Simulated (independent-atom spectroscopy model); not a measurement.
Calculated by the mixture rule from the Elam, Ravel and Sieber tables (narrow beam). Densities come from database cells, mostly DFT-relaxed, and some compounds are hypothetical. Photon energy 511 keV.

Problem. Order these materials by narrow-beam half-value layer (mm), smallest first.
A. SrBiIO₂ (6.637 g/cm³)
B. Rb₂TlInF₆ (4.644 g/cm³)
C. Ca₃Cu₂Br₂O₄ (4.347 g/cm³)
D. SmMgAg (6.418 g/cm³)
E. LaBi₃ (10.103 g/cm³)

Solution. E (4.60), A (8.55), D (10.8), B (13.8), C (18.9).
